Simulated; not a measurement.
In DFT-PBE with PAW potentials, LaS in the rock salt structure (Fm-3m) relaxes to a = 5.882 Å. La has 6 nearest neighbours from 2.94 Å (octahedral); S has 6 nearest neighbours from 2.94 Å (octahedral). Its formation energy from the elements is -2.17 eV/atom, with no fitted shifts.

Electronic character: metallic (no gap).

The workflow started from a Materials Project entry (that database holds measured and hypothetical structures alike); the Crystallography Open Database files this formula in space group No. 225, but the cells were not matched. Whether it is the stable phase at ambient conditions was not checked. Symmetry was held in the PBE relaxation; its stability against distortions is not shown here. With an odd number of electrons in the cell and no spin polarisation, the count alone makes it a metal. The references are the lowest solids computed at this level, not always the standard phases. Spin–orbit coupling is left out wherever it is not named.

Potentials: the later of the program's two PAW sets.
